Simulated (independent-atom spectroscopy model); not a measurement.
# X-ray reflectivity of Rh / W / TiSi₂ / AlAs / Si

Simulated: specular X-ray reflectivity by Parratt recursion with Névot-Croce roughness and Henke factors; no beam divergence or background; θ is the grazing angle of incidence, not 2θ. Photon energy 8047.8 eV; layers from the top.

```tsv
layer	density (g/cm³)	thickness (nm)	roughness of its top (nm)
Rh	10.93	53.9	0.19
W	16.58	31.5	0.28
TiSi₂	3.43	12.7	0.61
AlAs	3.69	36.9	0.12
Si	2.33	substrate	0.8
```

(θ (°), log₁₀ R): (0.060, -0.01), (0.070, -0.01), (0.080, -0.01), (0.090, -0.01), (0.100, -0.02), (0.110, -0.02), (0.120, -0.02), (0.130, -0.02), (0.140, -0.02), (0.150, -0.02), (0.160, -0.03), (0.170, -0.03), (0.180, -0.03), (0.190, -0.03), (0.200, -0.03), (0.210, -0.04), (0.220, -0.04), (0.230, -0.04), (0.240, -0.04), (0.250, -0.05), (0.260, -0.05), (0.270, -0.05), (0.280, -0.06), (0.290, -0.06), (0.300, -0.06), (0.310, -0.07), (0.320, -0.07), (0.330, -0.08), (0.340, -0.08), (0.350, -0.09), (0.360, -0.09), (0.370, -0.10), (0.380, -0.11), (0.390, -0.12), (0.400, -0.13), (0.410, -0.15), (0.420, -0.18), (0.430, -0.21), (0.440, -0.27), (0.450, -0.35), (0.460, -0.46), (0.470, -0.57), (0.480, -0.64), (0.490, -0.75), (0.500, -0.88), (0.510, -0.85), (0.520, -0.92), (0.530, -1.10), (0.540, -1.16), (0.550, -1.08)

The reflectivity stays below one half from 0.45° on. Away from its ends the grid shows 2 minima deeper than 0.02 in log₁₀ R, and log₁₀ R is -1.1 at 0.55°. Above the critical angle this step would barely resolve the fastest fringes.
